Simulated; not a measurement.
Given:

Starting cell, HgS (zinc blende):

```
CELL_PARAMETERS angstrom
      0.00000     2.93793     2.93793
      2.93793     0.00000     2.93793
      2.93793     2.93793     0.00000
ATOMIC_POSITIONS crystal
  Hg 0.00000 0.00000 0.00000
  S  0.75000 0.75000 0.75000
```

In each cell atom 1 (Hg, nearest neighbour S at 2.544 Å; its periodic images, 4.2 Å or more away, move with it) moves by s·(0.577, 0.577, 0.577) (along Cartesian [111]), the rest being held.

These are PBEsol (plane waves to 420 eV, PAW, scalar-relativistic) values and carry that method's errors. k mesh 8×8×8 (Γ-centred), Fermi-Dirac smearing 0.05 eV. E stands for the smeared free energy. With partly filled bands, energies and forces of such displacements shift with the k mesh and the smearing. At this level the bands of HgS touch or barely overlap. HgS was relaxed with its symmetry unable to fall. Spin-orbit coupling is left out, though Hg is heavy. The zero of ΔE is the undisplaced structure.

The scan covers s from -0.510 to 0.510 Å in 11 points.

Question: Is the energy the same for displacements of ±0.510 Å, and if not, which side lies higher?

Answer: Not even: the negative side lies higher at ±0.510 Å. With its periodic images moving along, the atom's site symmetry in this cell is -43m.

Question: What is the energy change at s = 0.510 Å?

Answer: 176 meV/cell.

Question: What force acts on the atom along the line at s = -0.510 Å?

Answer: 7.33 eV/Å.

Question: What is the force constant k = d²E/ds² of this move at s = 0?

Answer: 2.95 eV/Å².

Question: With two atoms in the cell this is the zone-centre optical mode. What wavenumber follows?

Answer: 170 cm⁻¹.

(A displaced cell: forces are minus the slopes of the energy, force constants its curvatures, and phonons follow from these.)
